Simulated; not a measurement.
The cell whose phonons are given is β-W (A15 structure), a known metastable phase of tungsten. The stable form is body-centred cubic, space group No. 229.

Phonons of a relaxed structure of W by density-functional perturbation theory (low response-accuracy setting, no LO–TO term) at Γ and zone-boundary points with q components 0 or ½ of the primitive reciprocal vectors. All values below come from PBEsol (plane waves to 420 eV, PAW, scalar-relativistic). Γ-centred k-mesh 8×8×8, Fermi–Dirac smearing 0.05 eV. The values are rounded to 5 cm⁻¹; in metals and narrow-gap cells they move by 10 % and more with mesh and smearing.

```
W
1.0
    5.03331     0.00000     0.00000
    0.00000     5.03331     0.00000
    0.00000     0.00000     5.03331
W
8
Direct
  0.25000   0.00000   0.50000
  0.75000   0.00000   0.50000
  0.00000   0.50000   0.25000
  0.00000   0.50000   0.75000
  0.50000   0.25000   0.00000
  0.50000   0.75000   0.00000
  0.00000   0.00000   0.00000
  0.50000   0.50000   0.50000
```

Space group Pm-3n (No. 223).

Question: Is this structure dynamically stable at those wavevectors?

Answer: No instability shows at these points (nothing beyond 15i cm⁻¹, the threshold used here). Other wavevectors were not sampled, so this does not prove stability.

Question: Give the phonon wavenumbers.

Answer: 
```csv
q,wavenumbers (cm⁻¹; i marks imaginary)
Γ,"0 (×3), 100 (×3), 130 (×3), 135 (×3), 145 (×3), 190 (×3), 200 (×3), 255 (×3)"
"X (½, 0, 0)","75 (×4), 110 (×2), 135 (×2), 140 (×2), 145 (×4), 170 (×2), 195 (×4), 200 (×2), 245 (×2)"
"M (½, ½, 0)","80, 100 (×2), 105, 125 (×2), 130, 135, 145, 150 (×2), 155, 160 (×2), 170 (×2), 180, 195 (×4), 205 (×2), 250"
"R (½, ½, ½)","130 (×10), 165 (×6), 175 (×2), 200 (×6)"
```

No spin polarisation in the result.
